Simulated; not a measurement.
**PbSe with indium replacing Pb: a run for the field gradients**

```yaml
crystal:
  lattice:
    - [0.0, 9.18195, 9.18195]
    - [9.18195, 0.0, 9.18195]
    - [9.18195, 9.18195, 0.0]
  atoms:
    - { symbol: In, position: [0.0, 0.0, 0.0] }
    - { symbol: Pb, position: [0.0, 0.0, 0.3333333333] }
    - { symbol: Pb, position: [0.0, 0.0, 0.6666666667] }
    - { symbol: Pb, position: [0.0, 0.3333333333, 0.0] }
    - { symbol: Pb, position: [0.0, 0.3333333333, 0.3333333333] }
    - { symbol: Pb, position: [0.0, 0.3333333333, 0.6666666667] }
    - { symbol: Pb, position: [0.0, 0.6666666667, 0.0] }
    - { symbol: Pb, position: [0.0, 0.6666666667, 0.3333333333] }
    - { symbol: Pb, position: [0.0, 0.6666666667, 0.6666666667] }
    - { symbol: Pb, position: [0.3333333333, 0.0, 0.0] }
    - { symbol: Pb, position: [0.3333333333, 0.0, 0.3333333333] }
    - { symbol: Pb, position: [0.3333333333, 0.0, 0.6666666667] }
    - { symbol: Pb, position: [0.3333333333, 0.3333333333, 0.0] }
    - { symbol: Pb, position: [0.3333333333, 0.3333333333, 0.3333333333] }
    - { symbol: Pb, position: [0.3333333333, 0.3333333333, 0.6666666667] }
    - { symbol: Pb, position: [0.3333333333, 0.6666666667, 0.0] }
    - { symbol: Pb, position: [0.3333333333, 0.6666666667, 0.3333333333] }
    - { symbol: Pb, position: [0.3333333333, 0.6666666667, 0.6666666667] }
    - { symbol: Pb, position: [0.6666666667, 0.0, 0.0] }
    - { symbol: Pb, position: [0.6666666667, 0.0, 0.3333333333] }
    - { symbol: Pb, position: [0.6666666667, 0.0, 0.6666666667] }
    - { symbol: Pb, position: [0.6666666667, 0.3333333333, 0.0] }
    - { symbol: Pb, position: [0.6666666667, 0.3333333333, 0.3333333333] }
    - { symbol: Pb, position: [0.6666666667, 0.3333333333, 0.6666666667] }
    - { symbol: Pb, position: [0.6666666667, 0.6666666667, 0.0] }
    - { symbol: Pb, position: [0.6666666667, 0.6666666667, 0.3333333333] }
    - { symbol: Pb, position: [0.6666666667, 0.6666666667, 0.6666666667] }
    - { symbol: Se, position: [0.1666666667, 0.1666666667, 0.1666666667] }
    - { symbol: Se, position: [0.1666666667, 0.1666666667, 0.5] }
    - { symbol: Se, position: [0.1666666667, 0.1666666667, 0.8333333333] }
    - { symbol: Se, position: [0.1666666667, 0.5, 0.1666666667] }
    - { symbol: Se, position: [0.1666666667, 0.5, 0.5] }
    - { symbol: Se, position: [0.1666666667, 0.5, 0.8333333333] }
    - { symbol: Se, position: [0.1666666667, 0.8333333333, 0.1666666667] }
    - { symbol: Se, position: [0.1666666667, 0.8333333333, 0.5] }
    - { symbol: Se, position: [0.1666666667, 0.8333333333, 0.8333333333] }
    - { symbol: Se, position: [0.5, 0.1666666667, 0.1666666667] }
    - { symbol: Se, position: [0.5, 0.1666666667, 0.5] }
    - { symbol: Se, position: [0.5, 0.1666666667, 0.8333333333] }
    - { symbol: Se, position: [0.5, 0.5, 0.1666666667] }
    - { symbol: Se, position: [0.5, 0.5, 0.5] }
    - { symbol: Se, position: [0.5, 0.5, 0.8333333333] }
    - { symbol: Se, position: [0.5, 0.8333333333, 0.1666666667] }
    - { symbol: Se, position: [0.5, 0.8333333333, 0.5] }
    - { symbol: Se, position: [0.5, 0.8333333333, 0.8333333333] }
    - { symbol: Se, position: [0.8333333333, 0.1666666667, 0.1666666667] }
    - { symbol: Se, position: [0.8333333333, 0.1666666667, 0.5] }
    - { symbol: Se, position: [0.8333333333, 0.1666666667, 0.8333333333] }
    - { symbol: Se, position: [0.8333333333, 0.5, 0.1666666667] }
    - { symbol: Se, position: [0.8333333333, 0.5, 0.5] }
    - { symbol: Se, position: [0.8333333333, 0.5, 0.8333333333] }
    - { symbol: Se, position: [0.8333333333, 0.8333333333, 0.1666666667] }
    - { symbol: Se, position: [0.8333333333, 0.8333333333, 0.5] }
    - { symbol: Se, position: [0.8333333333, 0.8333333333, 0.8333333333] }
total_charge: 1
kpoints:
  mp_grid: { grid: [2, 2, 2] }
scf:
  occupations: { method: fermi_dirac, width: 0.01 }
  max_iter: 100
hamiltonian:
  xc: lda+u
  pseudopotentials: { kind: paw }
output:
  forces: true
  stress: true
  populations: true
  efg: { quadrupole_moments_barn: { In: 0.772 }, contact_densities: true }
```

```sh
dft run input.yaml --threads 4 --pin off --max-ram 10240MiB --backend cpu --events-out ev --progress --plain --runs-dir out
```

Problem. Does this calculation finish, and if not, why?

Solution. The input was rejected before any iteration. The input holds an unknown functional. The program says:

```
Error: YAML parse error: error: line 68 column 7: hamiltonian.xc: unknown variant `lda+u`, expected one of `lda`, `lda-pw`, `pw92`, `pbe`, `pbesol`, `rpbe`, `revpbe`, `blyp`, `pbe0`, `revpbe0`, `b3lyp`, `b3lyp5`, `hse06`, `wpbeh`, `hiss`, `lc_wpbe`, `cam_b3lyp`, `hf`, `r2scan`, `r2scanh`, `r2scan0`, `r2scan50`
  --> <input>:68:7
   |
66 |   max_iter: 100
67 | hamiltonian:
68 |   xc: lda+u
   |       ^ hamiltonian.xc: unknown variant `lda+u`, expected one of `lda`, `lda-pw`, `pw92`, `pbe`, `pbesol`, `rpbe`, `revpbe`, `blyp`, `pbe0`, `revpbe0`, `b3lyp`, `b3lyp5`, `hse06`, `wpbeh`, `hiss`, `lc_wpbe`, `cam_b3lyp`, `hf`, `r2scan`, `r2scanh`, `r2scan0`, `r2scan50`
69 |   pseudopotentials: { kind: paw }
70 | output:
   |
```

Against a sound input the change was `hamiltonian.xc`: pbe → lda+u; `scf.max_iter`: not typed → 100.

With the sound settings the run converges and gives V_zz (10²¹ V/m²) Pb2 -0.71 (η 0.59), Pb5 0.084 (η 0.00), Pb15 0.55 (η 0.00), Se28 0.36 (η 0.00), Se30 6.09 (η 0.00), Se32 -0.65 (η 0.71), and under 0.004 at the other sites; a site carries the number of its first atom in the input. The run isn't spin-polarised, and a state with spin may lie lower. The defect repeats with the cell of 54 atoms, so it feels its images: sites between two images don't show the values beside a lone defect, and zeros or small values of η there can come from the images' arrangement. A uniform background compensates the cell's charge. The defect cell has no gap above 0.1 eV on its mesh, so the values can hang on the smearing and the k-mesh. Spin–orbit coupling is left out, which by the program's warning shifts gradients at and beside heavy atoms such as Pb by some per cent, and by up to a factor of two. The neighbours have not yet relaxed around the defect (largest force 0.42 eV/Å), so a real crystal will differ.
